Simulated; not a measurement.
The cell below belongs to a search over invented structures; it isn't taken from experiment.

Input and command of a plane-wave DFT calculation:

```yaml
crystal:
  lattice:
    - [3.42296627, 0.0, 0.0]
    - [-1.71148313, 2.96437575, 0.0]
    - [0.0, 0.0, 24.59115326]
  atoms:
    - { symbol: Tm, position: [0.0, 0.0, 0.07142857] }
    - { symbol: Ga, position: [0.0, 0.0, 0.35714286] }
    - { symbol: Ga, position: [0.0, 0.0, 0.5] }
    - { symbol: Ga, position: [0.0, 0.0, 0.92857143] }
    - { symbol: Hg, position: [0.0, 0.0, 0.21428571] }
    - { symbol: Hg, position: [0.0, 0.0, 0.64285714] }
    - { symbol: Hg, position: [0.0, 0.0, 0.78571429] }
    - { symbol: As, position: [0.66666667, 0.33333333, 0.28571429] }
    - { symbol: As, position: [0.66666667, 0.33333333, 0.42857143] }
    - { symbol: "N", position: [0.66666667, 0.33333333, 0.0] }
    - { symbol: "N", position: [0.66666667, 0.33333333, 0.14285714] }
    - { symbol: "N", position: [0.66666667, 0.33333333, 0.71428571] }
    - { symbol: "N", position: [0.66666667, 0.33333333, 0.85714286] }
basis:
  ecutwfc: 690
kpoints:
  mp_grid: { grid: [4, 4, 1] }
hamiltonian:
  xc: pbe
  pseudopotentials:
    kind: paw
    paw: { Tm: "pseudopotentials/pbe/nc/lanthanide_3plus/Tm.nc.paw" }
scf:
  occupations: { method: gaussian, width: 0.15 }
  lower_state_search: "off"
output:
  forces: true
  stress: true
  eigenvalues: true
relax:
  adjacent_minimum: "off"
  f_tol: 0.08
  max_steps: 32
  cell: { stress_tol: 0.8 }
```

```bash
dft run input.yaml --threads 1 --pin off --max-ram 2816MiB --backend cpu --events-out ev --progress --plain --runs-dir out
```

Processor: Intel(R) Xeon(R) 6975P-C (Granite Rapids), 1 thread, on a host shared with other jobs.

Q: How long does it run, and how much memory does it take?

A: About 6.3 min, peak memory 0.81 GiB. It solves 96 bands at 4 k points (after reduction by symmetry) with about 9459 plane waves (on the last cell), in 293 SCF iterations over 24 ionic steps.

With its 4f electrons in the core of a norm-conserving potential, the lanthanide is trivalent by construction, without f bands, f moments or other valences.
